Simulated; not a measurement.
MgSe (wurtzite, P6_3mc), the unnamed program at the LDA level (PAW), all energies at zero smearing, with the estimated change up to a 700 eV cutoff added, with one set of potentials and settings (totals compare only within such a set). Cell of 4 atoms (2 Mg, 2 Se): -14574.698 eV.

```json
[
 {"element": "Mg", "reference phase": "P6_3/mmc, 2 atoms in the cell", "E (eV/atom)": "-1901.6031"},
 {"element": "Se", "reference phase": "P3_121, 3 atoms in the cell", "E (eV/atom)": "-5383.2604"}
]
```

Formation energy per atom, worked out: (-14574.698 − 2×(-1901.6031) − 2×(-5383.2604))/4 = -1.243 eV/atom (-120 kJ per mol of atoms), at 0 K, without zero-point energy or fitted corrections.

The workflow started from a Materials Project entry (that database holds measured and hypothetical structures alike); the Crystallography Open Database copy checked does not list it. COD files the formula under space group No. 225, so this cell is another polymorph or a model. Whether it is the stable phase at ambient conditions was not checked. The cell was relaxed with LDA under the symmetry of its start; its stability against distortions is not shown here. The references are the lowest solids computed at this level, not always the standard phases.

Potentials: the later of the program's two PAW sets.
